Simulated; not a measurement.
MoH2:
```
CELL_PARAMETERS angstrom
      2.75945     0.00000     0.00000
     -1.37972     2.38975     0.00000
      0.00000     0.00000    31.00000
ATOMIC_POSITIONS crystal
  H  0.33333 0.66667 0.46395
  Mo 0.00000 0.00000 0.50000
  H  0.66667 0.33333 0.53605
```
Free-standing layer in the xy plane with vacuum along z and no interaction between images.

Relaxed with PBE. Special points in fractions of this cell's reciprocal vectors: Γ (0.000, 0.000, 0.000); M (0.500, 0.000, 0.000); K (0.333, 0.333, 0.000).

### Question
List the band energies nearest the Fermi level at these points for PBE with spin–orbit coupling (plane waves, PAW).

### Answer
In eV from the Fermi level; about four levels below and three above (degenerate sets whole), none deeper than 8.9 eV; points with the same levels are listed once.

| k | below | above |
|---|---|---|
| Γ | -1.04 -1.04 -0.86 -0.86 | 1.88 1.88 2.00 2.00 |
| M | -3.85 -3.85 -3.03 -3.03 | 0.06 0.06 0.82 0.82 |
| K | -1.58 -1.58 -1.52 -1.52 | 0.56 0.56 4.73 4.73 |

Space group P-3m1 (1T). The layer was typed in or built on a layer type; whether it exists free-standing was not checked. The cell was relaxed with PBE under the symmetry of its start; its stability against distortions is not shown here. No spin polarisation was allowed.

Potentials: the later of the program's two PAW sets.
